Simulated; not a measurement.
YOF:
```
CELL_PARAMETERS angstrom
      3.81077     0.00000     0.00000
      0.00000     3.81077     0.00000
      0.00000     0.00000     5.42168
ATOMIC_POSITIONS crystal
  Y  0.50000 0.00000 0.71134
  Y  0.00000 0.50000 0.28866
  O  0.00000 0.00000 0.50000
  O  0.50000 0.50000 0.50000
  F  0.50000 0.50000 0.00000
  F  0.00000 0.00000 0.00000
```

x, y and z are the axes in which the lattice vectors are written.

Problem. Give the high-frequency dielectric tensor and the Born effective charge tensors of the independent atoms from DFPT, the unnamed program at the PBEsol level (PAW).

Solution. 
ε∞:
```
3.61  0.00  0.00
0.00  3.61  0.00
0.00  0.00  3.13
```
Z* of atom 1 (Y), rows: field, columns: displacement, in e:
```
3.91  0.00  0.00
0.00  3.91  0.00
0.00  0.00  3.28
```
Z* of atom 3 (O), rows: field, columns: displacement, in e:
```
-2.65   0.00   0.00
 0.00  -2.65   0.00
 0.00   0.00  -1.63
```
Z* of atom 5 (F), rows: field, columns: displacement, in e:
```
-1.26   0.00   0.00
 0.00  -1.26   0.00
 0.00   0.00  -1.64
```

Static charges for comparison (Bader): Y1 +2.20, O3 -1.37, F5 -0.84 e. Born charges measure polarisation by displacement and can exceed these by far.

Space group P4/nmm. The workflow started from a Materials Project entry (that database holds measured and hypothetical structures alike); the Crystallography Open Database copy checked does not list it. COD files the formula under space group No. 166, so this cell is another polymorph or a model. Its standing as an ambient phase is unchecked. The cell was relaxed with PBEsol under the symmetry of its start; its stability against distortions is not shown here. The run is not spin-polarised. Scalar-relativistic: spin–orbit coupling is off unless named, which matters more the heavier the elements.

Potentials: the later of the program's two PAW sets.
